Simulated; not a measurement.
Starting cell, hypothetical WGe2 (fluorite type, space group Fm-3m):

```
CELL_PARAMETERS angstrom
      0.00000     6.07811     6.07811
      3.03905     0.00000     3.03905
      3.03905     3.03905     0.00000
ATOMIC_POSITIONS crystal
  W  0.00000 0.00000 0.00000
  W  0.50000 0.00000 0.00000
  Ge 0.12500 0.25000 0.25000
  Ge 0.62500 0.25000 0.25000
  Ge 0.37500 0.75000 0.75000
  Ge 0.87500 0.75000 0.75000
```

Scan: atom 6 (Ge, nearest neighbour W at 2.632 Å; its periodic images, 4.3 Å or more away, move with it) is displaced along Cartesian z, direction (0.000, 0.000, 1.000) in Cartesian axes, by s. The other atoms stay.

Calculation: r2SCAN (plane waves to 500 eV, PAW, scalar-relativistic). k mesh 11×11×11 (Γ-centred), Fermi-Dirac smearing 0.05 eV. The energy includes the smearing's −TS. Stress and pressure are positive under compression. With partly filled bands, energies and forces of such displacements shift with the k mesh and the smearing. F∥ is the force on the atom along that direction. F⊥ is the part of the force across the line. Spin-orbit coupling is left out, though W is heavy. WGe2 is run without spin polarisation. WGe2 was placed on the fluorite prototype; in this space group it isn't among the measured cells at hand, so it is a hypothetical phase, unless it forms under other conditions. WGe2 was relaxed with its symmetry unable to fall. ΔE is measured from the undisplaced structure.

```tsv
s (Å)	ΔE (meV/cell)	F∥ (eV/Å)	|F⊥| (eV/Å)	P (GPa)
-0.530	689	2.791	0.030	4.3
-0.424	430	2.119	0.014	2.7
-0.318	237	1.531	0.004	1.5
-0.212	104	0.988	0.003	0.6
-0.106	26	0.489	0.002	0.1
0.000	0	0.006	0.008	0.0
0.106	26	-0.499	0.016	0.1
0.212	107	-1.043	0.017	0.6
0.318	249	-1.650	0.010	1.5
0.424	460	-2.341	0.006	2.8
0.530	750	-3.148	0.035	4.4
```

Key numbers:

* **Energy at s = 0.530 Å**: 750 meV/cell
* **Force along the line at s = -0.530 Å**: 2.79 eV/Å
* **Symmetry of the curve**: not even: the positive side lies higher at ±0.530 Å. This comes from the small cell, whose periodic images move along; for a single Ge atom displaced in fluorite, the site's tetrahedral symmetry makes +z and −z equal
* **Shape of the curve**: a single well with its minimum at or next to zero displacement
* **Force constant k = d²E/ds² at s = 0 (finite differences)**: 4.61 eV/Å²
* **Harmonic estimate at the end of the scan**: ½ks² = 648 meV/cell against the computed 750 meV/cell, so the well is stiffer than harmonic there

(A displaced cell: forces are minus the slopes of the energy, force constants its curvatures, and phonons follow from these.)
